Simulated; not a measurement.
TaGeN4Si:
```xyz
7
Lattice="3.0214 0.0000 0.0000 -1.5107 2.6166 0.0000 0.0000 0.0000 41.0000" Properties=species:S:1:pos:R:3 pbc="T T F"
N      1.5107     0.8722    16.8992
Si     0.0000     0.0000    17.3703
N      0.0000     0.0000    19.1250
Ta     0.0000     1.7444    20.3687
N      0.0000     0.0000    21.6022
Ge     0.0000     0.0000    23.4779
N      1.5107     0.8722    24.1008
```
The layer is periodic in x and y and isolated along z.

Relaxed with PBE. Special points in fractions of this cell's reciprocal vectors: Γ (0.000, 0.000, 0.000); M (0.500, 0.000, 0.000); K (0.333, 0.333, 0.000).

**Question.** List the band energies nearest the Fermi level at these points for plane-wave PAW PBE.

**Answer.** In eV from the Fermi level; about four levels below and three above (degenerate sets whole), none deeper than 8.9 eV; points with the same levels are listed once.

```json
[
 {"k": "Γ", "below": "-2.77 -2.77 -2.10 -2.10 -1.83", "above": "0.96 2.47 3.27"},
 {"k": "M", "below": "-2.45 -1.83 -1.60 -0.19", "above": "2.62 3.12 4.58"},
 {"k": "K", "below": "-4.02 -2.60 -2.27 -1.83", "above": "0.71 2.95 4.92"}
]
```

Space group P3m1 (Janus MA2Z4-type). The layer was typed in or built on a layer type; whether it exists free-standing was not checked. Symmetry was held in the PBE relaxation; its stability against distortions is not shown here. The workflow began spin-polarised and lost its moments. The cell computed holds one magnetic atom, so no antiferromagnetic order was within reach. Spin–orbit coupling is left out wherever it is not named.

Potentials: the later of the program's two PAW sets.
